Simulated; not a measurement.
Ag (fcc (Cu type), space group No. 225) at seven volumes, DFT-LDA with PAW potentials, scaled uniformly. One row is withheld.

```json
[
 {"V (Å³/atom)": "14.587", "P (GPa)": "?"},
 {"V (Å³/atom)": "15.068", "P (GPa)": "9.86"},
 {"V (Å³/atom)": "15.549", "P (GPa)": "4.31"},
 {"V (Å³/atom)": "16.029", "P (GPa)": "-0.22"},
 {"V (Å³/atom)": "16.510", "P (GPa)": "-3.92"},
 {"V (Å³/atom)": "16.991", "P (GPa)": "-6.95"},
 {"V (Å³/atom)": "17.472", "P (GPa)": "-9.44"}
]
```

Fit the shown pressures and predict the withheld one.

P = (3/2)B₀(x^(7/2) − x^(5/2))[1 + (3/4)(B′ − 4)(x − 1)] with x = (V₀/V)^(2/3). Least squares on the six rows gives V₀ = 16.004 Å³/atom, B₀ = 138 GPa, B′ = 5.66. At V = 14.587, x = 1.0638 and P = 16.63 GPa. The run itself gave 16.65 GPa.

Space group Fm-3m (fcc (Cu type)). The cell keeps a stress of up to 0.2 GPa. Symmetry was held in the LDA relaxation; phonons on a q-mesh show no instability. The run is not spin-polarised.

Potentials: the earlier of the program's two PAW sets. The files were generated under PBE; for other functionals the program regenerates the frozen cores, and for LDA and PBEsol the local potential too.
